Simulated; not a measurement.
The cell whose phonons are given is a generated cell of Au: the first start was made by placing the elements on the sites of a structure type, and the end was not matched to a known phase here, so it may be hypothetical. Known forms of Au include space group No. 225.

Phonons of a relaxed structure of Au by density-functional perturbation theory (low response-accuracy setting, no LO–TO term) at Γ and zone-boundary points with q components 0 or ½ of the primitive reciprocal vectors. Computed with r2SCAN (plane waves to 500 eV, PAW, scalar-relativistic). Γ-centred k-mesh 22×22×22, Fermi–Dirac smearing 0.05 eV. The values are rounded to 5 cm⁻¹; in metals and narrow-gap cells they move by 10 % and more with mesh and smearing.

```xyz
1
Lattice="-1.7520 1.7520 1.4433 1.7520 -1.7520 1.4433 1.7520 1.7520 -1.4433" Properties=species:S:1:pos:R:3 pbc="T T T"
Au     0.0000     0.0000     0.0000
```

Space group I4/mmm (No. 139), AFLOW prototype A_tI2_139_a (A_a).

```json
[
 {"q": "Γ", "wavenumbers (cm⁻¹; i marks imaginary)": "0 (×3)"},
 {"q": "N (½, 0, 0)", "wavenumbers (cm⁻¹; i marks imaginary)": "50, 80, 150"},
 {"q": "X (½, ½, 0)", "wavenumbers (cm⁻¹; i marks imaginary)": "10, 60, 140"},
 {"q": "M (½, ½, ½)", "wavenumbers (cm⁻¹; i marks imaginary)": "90, 130 (×2)"}
]
```

No instability shows at these points (nothing beyond 15i cm⁻¹, the threshold used here). Other wavevectors were not sampled, so this does not prove stability.

No spin polarisation in the result.
